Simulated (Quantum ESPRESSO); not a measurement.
**Sr in CaHI: quadrupolar couplings**

Host, cell and atoms relaxed with PBE and no dispersion term (field gradients by the PAW reconstruction of the field gradient on a scalar-relativistic PBE ground state (a modified build of Quantum ESPRESSO, JTH datasets), 30 Ha, k-mesh 6×6×3 through Γ):

```
site             site symmetry  Vzz (10²¹ V/m²)   η_Q       ∣C_Q∣ (MHz)
---------------  -------------  ---------------  ----  ----------------
Ca (atoms 1, 2)            4mm             1.39  0.00       1.38 (⁴³Ca)
H (atoms 3, 4)            -4m2        under 0.2     –  under 0.013 (²H)
I (atoms 5, 6)             4mm            -1.10  0.00       18.5 (¹²⁷I)
```

Its cell: a = b = 4.020 Å, c = 9.815 Å, α = β = γ = 90.00°.

Changed cell (atom 1 is the new one; 30 Ha, k-mesh 6×6×3 through Γ):

```
CELL_PARAMETERS angstrom
      4.14232     0.00000     0.00000
      0.00000     4.14232     0.00000
      0.00000     0.00000     9.88800
ATOMIC_POSITIONS crystal
  Sr 0.00000 0.50000 0.12987
  Ca 0.50000 0.00000 0.87152
  H  0.50000 0.50000 0.99301
  H  0.00000 0.00000 0.99301
  I  0.00000 0.50000 0.71459
  I  0.50000 0.00000 0.29800
```
The cell was made here from a computed Materials Project entry: one of 2 Ca replaced by Sr, cell and atoms relaxed (PBE without dispersion, pw.x of Quantum ESPRESSO, symmetry kept). The parent is CaHI in P4/nmm; whether this form has been observed was not checked. The swapped cell is a model, not a known phase. Stability against distortions was not tested. The layers lie 4.1 Å apart; this gap hangs on dispersion, and neither it nor the stacking was checked against the measured crystal.

Quadrupole moments taken as inputs (sizes, barn, from the tables of PySCF and pymatgen): ⁴³Ca 0.0408, ²H 0.00286, ¹²⁷I 0.696, ⁸⁷Sr 0.305.

Principal values are ordered |Vxx| ≤ |Vyy| ≤ |Vzz|, η = (Vxx − Vyy)/Vzz, and C_Q = eQVzz/h is given by its size. Cores are frozen. Sr, Ca, I had no test against all-electron runs. Spin–orbit coupling is left out, a limit on I.

Task: What do the sites of the changed cell show?

Result: 
| site | distance to atom 1 (Å) | Vzz (10²¹ V/m²) | η_Q | ∣C_Q∣ (MHz) |
|---|---|---|---|---|
| Sr (atom 1) | – | 2.49 | 0.00 | 18.4 |
| Ca (atom 2) | 3.89 | 1.56 | 0.00 | 1.54 |
| H (atoms 3, 4) | 2.47 | under 0.2 | – | under 0.013 |
| I1 (atom 5) | 4.11 | -4.65 | 0.00 | 78.3 |
| I2 (atom 6) | 3.37 | 0.53 | 0.00 | 8.90 |
The swap repeats in every cell, so this is an ordered compound and not a dilute impurity.
